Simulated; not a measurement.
ZnCu2SnS4 in space group I-4 (No. 82; Pearson symbol tI16) at seven volumes, r²SCAN in a plane-wave PAW code, shape and atoms relaxed at each. One row is withheld.

```json
[
 {"V (Å³/atom)": "18.040", "P (GPa)": "9.11", "gap on the k-mesh (eV)": "0.77"},
 {"V (Å³/atom)": "18.634", "P (GPa)": "5.54", "gap on the k-mesh (eV)": "0.67"},
 {"V (Å³/atom)": "19.229", "P (GPa)": "2.53", "gap on the k-mesh (eV)": "0.57"},
 {"V (Å³/atom)": "19.824", "P (GPa)": "0.00", "gap on the k-mesh (eV)": "0.47"},
 {"V (Å³/atom)": "20.419", "P (GPa)": "-2.12", "gap on the k-mesh (eV)": "0.39"},
 {"V (Å³/atom)": "21.013", "P (GPa)": "-3.91", "gap on the k-mesh (eV)": "0.31"},
 {"V (Å³/atom)": "21.608", "P (GPa)": "?", "gap on the k-mesh (eV)": "?"}
]
```

Task: Fit the shown pressures and predict the withheld one.

Result: P = (3/2)B₀(x^(7/2) − x^(5/2))[1 + (3/4)(B′ − 4)(x − 1)] with x = (V₀/V)^(2/3). Least squares on the six rows gives V₀ = 19.825 Å³/atom, B₀ = 77.1 GPa, B′ = 4.76. At V = 21.608, x = 0.9442 and P = -5.41 GPa. The run itself gave -5.40 GPa.

Task: Do the same for the gap.

Result: A parabola in y = ln(V/V₀) gives E_g = 0.48 + (-3.0)y + (2)y² eV; at y = 0.0861 that is 0.23 eV. The run gave 0.23 eV.

Symmetry was held in the r²SCAN relaxation. No spin polarisation was allowed. Spin–orbit coupling is left out wherever it is not named.

Potentials: the later of the program's two PAW sets.
